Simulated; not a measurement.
hypothetical WSi₂ (space group Fddd)

```
CELL_PARAMETERS angstrom
      0.00000     3.97406     4.48659
      2.29550     0.00000     4.48659
      2.29550     3.97406     0.00000
ATOMIC_POSITIONS crystal
  Si 0.66352 0.33648 0.66352
  Si 0.33648 0.66352 0.33648
  Si 0.58648 0.91352 0.58648
  Si 0.91352 0.58648 0.91352
  W  0.00000 0.00000 0.00000
  W  0.25000 0.25000 0.25000
```

The volume is varied about the relaxed value V₀ at fixed cell shape. The atoms relax within the cell's symmetry.

Method: PBE (plane waves to 420 eV, PAW, scalar-relativistic). k mesh 13×13×13 (Γ-centred), Fermi-Dirac smearing 0.05 eV. E stands for the smeared free energy. With the shape held, the modulus is that of even scaling; a crystal free to change shape is softer. Spin-orbit coupling is left out, though W is heavy. WSi2 is run without spin polarisation. WSi2 was placed on the given prototype; in this space group it isn't among the measured cells at hand, so it is a hypothetical phase, unless it forms under other conditions; the measured ambient cells at hand have space group No. 139. WSi2 was relaxed with its symmetry unable to fall. The zero of ΔE is the relaxed starting cell. The last digit holds for this mesh only.

```tsv
V (Å³/atom)	ΔE (meV/atom)
12.279	111.6
12.506	75.0
12.733	46.5
12.961	25.3
13.188	10.9
13.415	2.6
13.643	0.0
13.870	2.5
14.098	9.6
14.325	21.1
14.552	36.4
14.780	55.3
15.007	77.3
```

What bulk modulus at fixed cell shape B₀ follows from a third-order Birch-Murnaghan fit?

216 GPa.

What is the fitted pressure derivative B₀′?

4.5.

(A scan under strain: stresses follow from slopes of the energy per volume, elastic moduli from its curvatures.)
